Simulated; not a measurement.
BPt (anti-NiAs type: B on the Ni sites, Pt on the As sites; fully occupied, ordered model), relaxed and computed with several functionals (plane waves, PAW).

```tsv
functional	a (Å)	c (Å)	V (Å³/atom)	ΔH_f (eV/atom)	B₀ by P(V) fit (GPa)
r²SCAN	3.712	3.688	11.00	0.06	273
PBEsol	3.689	3.682	10.85	0.03	282
PBE	3.748	3.667	11.15	0.07	258
```

The measured cell filed for this compound has a = 3.358 Å, c = 4.058 Å and 9.907 Å³/atom. All three functionals relax the model far from it, to a longer a, a shorter c and a larger volume, so the rows describe this model and not the measured material. Its standing as an ambient phase was not checked. All cells were relaxed under the symmetry of their starts (and spin orders); stability against distortions was not tested throughout. Rows with no word on spin ran without spin polarisation. Scalar-relativistic: spin–orbit coupling is off unless named, which matters more the heavier the elements.

Potentials: the later of the program's two PAW sets.

The program is a plane-wave DFT code.

Formation energies count from the lowest solids of the elements computed at the same level, not from gases.
